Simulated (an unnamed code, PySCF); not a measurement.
# Data sheet of ClMg+ (SMILES [Mg+][Cl])

**Molecular properties.** Highest occupied level: -16.94 eV (HF/def2-TZVPD, PySCF) [1]. Highest occupied level: -15.18 eV (M06-2X/def2-TZVPD, PySCF) [1]. Highest occupied level: -12.69 eV (PBE/def2-TZVPD, PySCF) [1]. Mean static polarisability: 24.6 bohr³ (HF/def2-TZVPD, PySCF) [1]. Mean static polarisability: 27.2 bohr³ (M06-2X/def2-TZVPD, PySCF) [1]. Mean static polarisability: 31.2 bohr³ (PBE/def2-TZVPD, PySCF) [1]. Orbital gap: 9.72 eV (HF/def2-TZVPD, PySCF) [1]. Orbital gap: 6.40 eV (M06-2X/def2-TZVPD, PySCF) [1]. Orbital gap: 2.31 eV (PBE/def2-TZVPD, PySCF) [1]. Vertical electron affinity (to the doublet; negative means unbound): 7.56 eV (CCSD(T)/CBS(def2-TZVPPD,def2-QZVPPD), the unnamed code) [2].

[1] gas phase, geometry PBE0-D3(BJ)/def2-TZVPD. [2] geometry B3LYP-D3(BJ)/def2-TZVP (unnamed code). Frozen core, no spin-orbit coupling.

Each value carries the errors of the level beside it; levels differ from row to row.
